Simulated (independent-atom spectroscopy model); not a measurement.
# Neutron scattering length density of V₂CuO₆

Material: V₂CuO₆, density 3.762 g/cm³ (from a DFT-relaxed cell). Computed from tabulated neutron scattering lengths and cross sections; absorption goes as the wavelength, and magnetic scattering is left out.

Wavelength 1.798 Å.

| Quantity | Value |
| --- | --- |
| Scattering length density | 3.61 × 10⁻⁶ Å⁻² |
| Critical q | 0.0135 Å⁻¹ |
| Absorption coefficient | 0.121 cm⁻¹ |
| Incoherent coefficient | 0.0928 cm⁻¹ |
| N × coherent cross section (no crystal structure) | 0.285 cm⁻¹ |
| 1/e length, absorption and incoherent | 46.8 mm |
| X-ray scattering length density at Cu Kα (rₑNΣf₁, Henke) | 29.7 × 10⁻⁶ Å⁻² |
